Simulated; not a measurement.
The end point of a relaxation of Si2W. Space group I4/mmm (No. 139), AFLOW prototype AB2_tI6_139_a_e (C11_b, as in Si2Mo). These are r2SCAN (plane waves to 500 eV, PAW, scalar-relativistic) values and carry that method's errors.

```cif
data_Si4W2
_chemical_formula_sum 'W2 Si4'
_space_group_name_H-M_alt 'I4/mmm'
_space_group_IT_number 139
_space_group_name_Hall '-I 4 2'
_cell_length_a 3.21151
_cell_length_b 3.21151
_cell_length_c 7.80412
_cell_angle_alpha 90.000
_cell_angle_beta 90.000
_cell_angle_gamma 90.000
loop_
_atom_site_label
_atom_site_type_symbol
_atom_site_symmetry_multiplicity
_atom_site_Wyckoff_symbol
_atom_site_fract_x
_atom_site_fract_y
_atom_site_fract_z
_atom_site_occupancy
W1 W 2 a 0.00000 0.00000 0.00000 1
Si1 Si 4 e 0.00000 0.00000 0.33486 1
```
(The calculation used a cell of 3 atoms; values per cell refer to that cell.)

```json
{
 "volume_per_atom": "13.42 Å³",
 "band_gap": "no gap (metallic)",
 "Density of states at the Fermi level": "about 0.057 states/eV/atom (0.05 eV Fermi–Dirac broadening, 20×20×20 k-mesh)",
 "shortest_distances": "Si–Si 2.58 Å; Si–W 2.61 Å; W–W 3.21 Å",
 "k-mesh": "20×20×20"
}
```

Band energies at high-symmetry points (eV from the Fermi level; labels of this space group; no spin-orbit coupling), from −5 eV up to 2.9 eV:

| point | energies |
|---|---|
| Γ | -3.81 -3.40 -3.05 -3.05 0.60 |
| X | -3.46 -1.99 |
| P | -3.21 -2.64 -2.64 0.30 |
| N | -3.00 -2.87 -0.50 |
| M | -3.97 -2.67 -0.95 -0.95 -0.53 -0.53 0.79 |
| S | -3.17 -2.90 -2.61 -0.37 1.97 2.74 |
| S0 | -3.17 -2.90 -2.61 -0.37 1.97 2.74 |
| R | -4.23 -3.31 -2.52 2.20 2.37 |

No spin polarisation in the result.

The run could not lose the symmetry of its start.
